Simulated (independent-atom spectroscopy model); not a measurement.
Cs₂PdF₆: X-ray fluorescence

Material: Cs₂PdF₆, density 4.43 g/cm³ (from a cell in the Crystallography Open Database). Calculated with the Sherman equation for a thick sample under monochromatic light: primary fluorescence only, ideal detector. Only a fixed set of main lines is modelled (Kα, Kβ; from Sc Lℓ, Lη, Lα, Lβ1-4,6,15, Lγ1-3; from Gd Mα and Mβ, which are rough), and Siegbahn partners within 80 eV are merged at their weighted mean. Lines under 1 keV or 0.3 % are left out.

Conditions: 15 keV photons, incidence 30°, take-off 60° from the surface.

```
energy (keV)  assignment  relative intensity  depth (μm)
       2.503       Pd Lℓ                0.30         1.9
       2.838    Pd Lα1,2                10.8         2.5
       2.990      Pd Lβ1                 4.6         2.8
       3.062    Pd Lβ3,4                 2.3         2.9
       3.172   Pd Lβ2,15                 1.1         3.2
       3.329      Pd Lγ1                0.36         2.6
       3.553    Pd Lγ2,3                0.37         2.7
       3.795       Cs Lℓ                 2.9         2.9
       4.142       Cs Lη                 1.5         3.6
       4.285    Cs Lα1,2               100.0         3.8
       4.620      Cs Lβ1                67.9         4.5
       4.690    Cs Lβ3,4                38.5         4.7
       4.781      Cs Lβ6                 1.1         4.9
       4.935   Cs Lβ2,15                20.6         5.2
       5.281      Cs Lγ1                 8.5         3.6
       5.549    Cs Lγ2,3                 6.2         3.3
```

The depth is the 1/e sampling depth of each line in this geometry.

Q: How do the shares of the listed intensity compare with the atomic fractions?

A: Cs: 92.5 % of the intensity, 22.2 % of the atoms; Pd: 7.5 % of the intensity, 11.1 % of the atoms. Excitation, fluorescence yield and absorption in the matrix differ from line to line. No peak is listed for F (not excited, outside the range or under the cut).
